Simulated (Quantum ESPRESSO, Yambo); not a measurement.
A free-standing MoSe₂ monolayer (symmetry P-6m2, slab cell 16.3 Å high). The layer was cut from Materials Project entry mp-1634 and relaxed with PBE+D3(BJ) in a cell 16.3 Å high, with the Coulomb interaction truncated along z. Chain: norm-conserving PBE (stringent potentials; Quantum ESPRESSO, 104 Ry, no spin-orbit coupling); G0W0 in Yambo (6×6×1 Γ-centred k mesh, bands 20 to 122 and a 6 Ry block in the screening, 122 bands in G with the Bruneval-Gonze terminator, plasmon pole fitted at 27.2 eV, slab-truncated Coulomb interaction, stochastic integration of W near q = 0); BSE (18×18×1 mesh, 6 valence and 5 conduction bands, static screening with 60 bands and a 3 Ry block, scissor 0.70 eV, Tamm-Dancoff, stochastic integration of W near q = 0).

```json
{
 "PBE gap (dense path)": "1.55 eV",
 "PBE gap K → K on the GW mesh": "1.55 eV",
 "PBE smallest direct gap on the GW mesh, at K": "1.55 eV",
 "G0W0 direct gap at that point": "2.25 eV",
 "G0W0 correction to the gap K → K": "0.70 eV",
 "lowest_exciton": "no binding energy given (see below)",
 "RPA in-plane polarisability along x": "7.91 Å (24×24×1 mesh, PBE bands)"
}
```

Rough cost of the Yambo steps against G0W0 for 6 states: BSE about 2×, one RPA spectrum about 1/3.

Convergence of the G0W0 settings was not tested. The BSE states are vertical excitations (zero momentum). Convergence of the RPA response with its 24×24×1 mesh was not tested. The lowest state covers only about 5 of the 324 k points, and no second mesh confirms it, so this run can't vouch for its energy or binding.

Spin-orbit splittings are left out.
